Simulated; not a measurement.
## Is this TaMoW structure stable?

The cell was found from a structure generator's guess, not taken from experiment.

Level of theory: DFT PBE, scalar-relativistic, plane waves, PAW. Cutoff 420 eV, Γ-centred 12×12×16 mesh (3-atom cell), Gaussian smearing of 0.10 eV, no spin polarisation.

```
Ta Mo W
1.0
     4.53433    0.00000    0.00000
    -2.26717    3.92685    0.00000
     0.00000    0.00000    2.79657
Ta Mo W
1 1 1
Direct
  0.33333 0.66667 0.49337
  0.66667 0.33333 0.16146
  0.00000 0.00000 0.84517
```

Formation energies are uncorrected and refer to the elements' standard structures at the same level.

Question: These tests were run: energy against the elements; phonons at Γ. What do they show?

Answer:

| test | result |
| --- | --- |
| energy against the elements | −0.10 eV/atom |
| phonons at Γ | lowest optical mode 143 cm⁻¹ |

It fails none of these tests. Whether a mixture of other phases lies lower isn't tested here. Phonons away from Γ weren't computed.

Spin–orbit coupling, which can matter for Ta and W, is left out. The run for the phonons used a 12×12×16 k mesh and Fermi–Dirac smearing of 0.15 eV.

Wall-clock times, where recorded: PBE single point (2 runs, 3 atoms), 6.3 to 25 s each; PBE cell relaxation (2 runs, 3 atoms), 54 s to 3.7 min each; PBE phonon run, 19 min. They ran on one thread of AMD EPYC 7R43 (Zen 3). This isn't a like-for-like benchmark. The hosts were shared, and the program was a development build.
